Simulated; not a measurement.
Clean, relaxed (001) surface of Si2Mo, space group I4/mmm (No. 139) (top face towards +c; atoms held fixed, by place in the list: 1, 2, 3):

```xyz
6
Lattice="3.1901 0.0000 0.0000 0.0000 3.1901 0.0000 0.0000 0.0000 23.4908" Properties=species:S:1:pos:R:3 pbc="T T T"
Si    0.0000    0.0000    8.5000
Mo    1.5950    1.5950    9.7901
Si    0.0000    0.0000   11.0801
Si    1.5950    1.5950   12.3381
Mo    0.0000    0.0000   13.6431
Si    1.5950    1.5950   14.8378
```

Computed with DFT PBEsol, scalar-relativistic, plane waves, PAW. Settings: cutoff 420 eV, Γ-centred mesh 9×9×1 on the computed 6-atom cell, Gaussian smearing of 0.10 eV; no spin polarisation. The cell repeats along c with a dipole correction in the vacuum.

With the adsorbate the run is spin-polarised, so any moments that the slab's own atoms take up count into E_ads.

The adsorption energy is E(slab + adsorbate) − E(slab) − E(free adsorbate, spin-polarised where open-shell). With the adsorbate the cell is lengthened along c to keep the vacuum.

Question: Ti (atom) is put on the top face (one adsorbate per 10.2 Å²) at each of these sites and relaxed. Order them from strongest to weakest binding.
A. hollow (over Mo) at (0.00, 0.00)
B. bridge (Si-Si) at (0.00, 0.50)
C. top (Si) at (0.50, 0.50)

Answer: A (-5.87 eV), B (-5.40 eV), C (-4.34 eV).

Each end is the local minimum or symmetric point that its start leads to. The slab is only 6.5 Å thick, so the energies aren't converged with thickness.

Wall-clock times, where recorded: PBEsol relaxation (4 runs, 6 to 7 atoms), 18 s to 8.3 min each; PBEsol cell relaxation (3 atoms), 3.2 min; PBEsol single point, 6.5 min. They ran on one thread of various Arm Neoverse and Intel Xeon processors (where recorded). This isn't a like-for-like benchmark. Some hosts were shared with other jobs. The program was a development build.
